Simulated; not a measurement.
A plane-wave DFT run (scalar-relativistic PAW potentials unless the input names others): input and command.

```yaml
crystal:
  lattice:
    - [4.1391751032, 2.3897538601, 4.4805091166]
    - [-4.1391751032, 2.3897538601, 4.4805091166]
    - [0.0, -4.7795077202, 4.4805091166]
  atoms:
    - { symbol: Mg, position: [0.8755831277, 0.8755831277, 0.8755831277] }
    - { symbol: Mg, position: [0.6244168723, 0.6244168723, 0.6244168723] }
    - { symbol: Mg, position: [0.1244168723, 0.1244168723, 0.1244168723] }
    - { symbol: Mg, position: [0.3755831277, 0.3755831277, 0.3755831277] }
    - { symbol: Sb, position: [0.0580717442, 0.4419282558, 0.75] }
    - { symbol: Sb, position: [0.75, 0.0580717442, 0.4419282558] }
    - { symbol: Sb, position: [0.4419282558, 0.75, 0.0580717442] }
    - { symbol: Sb, position: [0.9419282558, 0.5580717442, 0.25] }
    - { symbol: Sb, position: [0.25, 0.9419282558, 0.5580717442] }
    - { symbol: Sb, position: [0.5580717442, 0.25, 0.9419282558] }
basis:
  ecutwfc: 420
kpoints:
  mp_grid: { grid: [6, 6, 6] }
hamiltonian:
  xc: pbe
  pseudopotentials: { kind: nc }
scf:
  occupations: { method: gaussian, width: 0.1 }
  max_iter: 75
output:
  forces: true
  eigenvalues: true
  stress: true
magnetization:
  spin_polarized: true
  spin_orbit: true
```

```bash
dft run input.yaml --threads 1 --pin off --max-ram 2560MiB --backend cpu --events-out ev --progress --plain --runs-dir out
```

Q: What is wrong with this input?

A: The program refuses it, because of spin-orbit coupling on scalar files and without noncollinear: true (magnetization: not typed → {"spin_polarized": true, "spin_orbit": true}; hamiltonian.pseudopotentials: not typed → {"kind": "nc"}). Without those keys it is accepted.

Abridged log:
```
Error: 2 input errors — fix all and re-run
  1. inconsistent input (magnetization.spin_orbit, magnetization.noncollinear): true requires noncollinear: true — spin–orbit coupling acts on 2-spinor wavefunctions; set both flags
  2. inconsistent input (magnetization.spin_orbit, hamiltonian.pseudopotentials.kind): true requires a fully-relativistic hamiltonian.pseudopotentials.kind (nc_fr or paw_fr), or kind: all_electron without datasets and paw, which then solves Dirac's equation on LAPW. paw_fr resolves this project's PAW files (source: dft) by j as it reads them
```